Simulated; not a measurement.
Computed scan of one atom of the cell: PbI2 (CdI2 type)

Starting cell, PbI2 (CdI2 type):

```
PbI2
1.0
    9.11860     0.00000     0.00000
   -2.27965     3.94847     0.00000
    0.00000     0.00000     6.97268
Pb I
2 4
Direct
  0.00000   0.00000   0.00000
  0.50000   0.00000   0.00000
  0.16667   0.66667   0.27092
  0.66667   0.66667   0.27092
  0.33333   0.33333   0.72908
  0.83333   0.33333   0.72908
```

In each cell atom 6 (I, nearest neighbour Pb at 3.240 Å; its periodic images, 4.6 Å or more away, move with it) moves by s·(0.000, 0.000, 1.000) (along Cartesian z), the rest being held.

Level of theory: PBE-D3(BJ) (plane waves to 420 eV, PAW, scalar-relativistic). k mesh 7×7×4 (Γ-centred), Fermi-Dirac smearing 0.05 eV. E stands for the smeared free energy. Stress and pressure are positive under compression. F∥ is the force on the atom along that direction. F⊥ is the part of the force across the line. PbI2 was relaxed with its symmetry unable to fall. Spin-orbit coupling is left out, though I and Pb are heavy. The PAW data are the program's earlier set. ΔE is measured from the undisplaced structure.

```csv
s (Å),ΔE (eV/cell),|F⊥| (eV/Å),P (GPa),F∥ (eV/Å)
-0.970,1.145,0.044,-0.40,2.063
-0.776,0.774,0.039,-0.77,1.763
-0.582,0.462,0.035,-0.89,1.444
-0.388,0.218,0.027,-0.79,1.057
-0.194,0.058,0.016,-0.49,0.579
0.000,0.000,0.000,0.00,0.001
0.194,0.063,0.021,0.66,-0.663
0.388,0.260,0.048,1.50,-1.374
0.582,0.596,0.079,2.48,-2.079
0.776,1.062,0.111,3.60,-2.710
0.970,1.638,0.141,4.80,-3.202
```

Summary:

- Energy at s = 0.970 Å = 1638 meV/cell
- Force along the line at s = -0.970 Å = 2.06 eV/Å
- Symmetry of the curve = not even: the positive side lies higher at ±0.970 Å
- Shape of the curve = a single well with its minimum at or next to zero displacement
- Force constant k = d²E/ds² at s = 0 (finite differences) = 3.22 eV/Å²
- Harmonic estimate at the end of the scan = ½ks² = 1516 meV/cell against the computed 1638 meV/cell, so the well is stiffer than harmonic there

(For displaced atoms, the force is minus the slope of the energy, and its curvature is a force constant, which sets phonon frequencies.)
